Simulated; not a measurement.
TiC (rock salt)

```
TiC
1.0
    0.00000     4.33294     4.33294
    2.16647     0.00000     2.16647
    2.16647     2.16647     0.00000
Ti C
2 2
Direct
  0.00000   0.00000   0.00000
  0.50000   0.00000   0.00000
  0.25000   0.50000   0.50000
  0.75000   0.50000   0.50000
```

The atoms are displaced by Q × the pattern below (from a DFPT mode at L = (0.5, 0.0, 0.0), largest move 1; Q in Å), at fixed cell. (q is in reciprocal vectors of the primitive cell; the cell shown is doubled to hold the pattern.)

| atom | x | y | z |
|---|---|---|---|
| Ti1 | -0.577 | 0.577 | 0.577 |
| Ti2 | 0.577 | -0.577 | -0.577 |

Atoms not listed stay in place.

Level of theory: PBE (plane waves to 420 eV, PAW, scalar-relativistic). k mesh 9×18×18 (Γ-centred), Fermi-Dirac smearing 0.05 eV. Energies are smeared free energies. With partly filled bands, energies and forces of such displacements shift with the k mesh and the smearing. The relaxation of TiC began in Pnma and ended in this group. TiC is run without spin polarisation. TiC was relaxed with its symmetry unable to fall. The zero of ΔE is the undisplaced structure.

```tsv
Q (Å)	ΔE (meV/cell)
-0.280	2627
-0.187	1205
-0.093	306
0.000	0
0.093	306
0.187	1205
0.280	2627
```

Q: Which DFPT wavenumber at L = (0.5, 0.0, 0.0) belongs to this mode?
(A) 717 cm⁻¹
(B) 566 cm⁻¹
(C) 255 cm⁻¹
(D) 448 cm⁻¹

A: D, 448 cm⁻¹. The curvature of the scan gives 448 cm⁻¹

(A displaced cell: forces are minus the slopes of the energy, force constants its curvatures, and phonons follow from these.)
